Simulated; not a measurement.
Sc2C in space group P-3m1 (No. 164; Sc on 2d, C on 1b) at seven volumes, LDA in a plane-wave PAW code, shape and atoms relaxed at each. One row is withheld.

| V (Å³/atom) | P (GPa) |
|---|---|
| 15.466 | 9.01 |
| 15.976 | 5.53 |
| 16.485 | 2.54 |
| 16.995 | 0.01 |
| 17.505 | ? |
| 18.015 | -3.79 |
| 18.525 | -5.14 |

Question: Fit the shown pressures and predict the withheld one.

Answer: Third-order Birch–Murnaghan: P = (3/2)B₀(x^(7/2) − x^(5/2))[1 + (3/4)(B′ − 4)(x − 1)] with x = (V₀/V)^(2/3). Least squares on the six rows gives V₀ = 17.005 Å³/atom, B₀ = 75.03 GPa, B′ = 5.04. At V = 17.505, x = 0.9809 and P = -2.02 GPa. The run itself gave -2.10 GPa.

The first step of the workflow began from a Materials Project structure, measured or hypothetical; the Crystallography Open Database copy checked does not list it. Whether it is the stable phase at ambient conditions was not checked. Symmetry was held in the LDA relaxation. The computed shear constant C₄₄ is slightly negative (-2.4 GPa), but shear constants of metals are sensitive to k-mesh and smearing and only one setting was run, so mechanical stability is left undecided. No spin polarisation was allowed.

Potentials: the later of the program's two PAW sets.
